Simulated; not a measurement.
**Question.** YSi₂Pd₂ in space group I4/mmm (No. 139; Y on 2a, Pd on 4d, Si on 4e) is relaxed with DFT-PBE with PAW potentials. What lattice parameters of the conventional cell result?

**Answer.** a = 4.153 Å, c = 9.982 Å.

**Question.** Give the free coordinates with the occupied sites.

**Answer.** In one choice of origin and axes:

```json
[
 {"atom": "Y", "site": "2a", "symmetry": "4/mmm", "x": "0.0000", "y": "0.0000", "z": "0.0000"},
 {"atom": "Pd", "site": "4d", "symmetry": "-4m2", "x": "0.0000", "y": "0.5000", "z": "0.2500"},
 {"atom": "Si", "site": "4e", "symmetry": "4mm", "x": "0.0000", "y": "0.0000", "z": "0.3832"}
]
```

**Question.** Is it a metal or does it have a gap at this level?

**Answer.** No gap at this level.

The workflow started from an entry of the Crystallography Open Database (COD). Whether it is the stable phase at ambient conditions was not checked. The PBE relaxation kept the symmetry of its start; its stability against distortions is not shown here. The run is not spin-polarised. Spin–orbit coupling is left out wherever it is not named.

Potentials: the later of the program's two PAW sets.
